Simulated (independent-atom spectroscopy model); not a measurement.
**Cd₃AsCl₃: ion backscattering**

Material: Cd₃AsCl₃, density 4.475 g/cm³ (from a DFT-relaxed cell). Calculated for a thin film: kinematic factor at the mean atomic weight, Rutherford cross section in the laboratory frame with L'Ecuyer screening, area = atoms × cross section. Energy loss, isotope splitting and nuclear resonances are left out, resolution is ideal, and atoms about as light as the ion give no peak.

Conditions: 0.3 MeV ¹H ions, scattering angle 170°.

```csv
energy (keV),assignment,relative intensity,kinematic factor,cross section (b/sr)
268.0,Cl,12.8,0.8933,4.19
284.4,As,15.9,0.9480,15.6
289.5,Cd,100.0,0.9651,32.7
```

Task: How do the shares of the listed intensity compare with the atomic fractions?

Result: Cd: 77.7 % of the intensity, 42.9 % of the atoms; As: 12.4 % of the intensity, 14.3 % of the atoms; Cl: 9.9 % of the intensity, 42.9 % of the atoms. The Rutherford cross section grows roughly as Z².
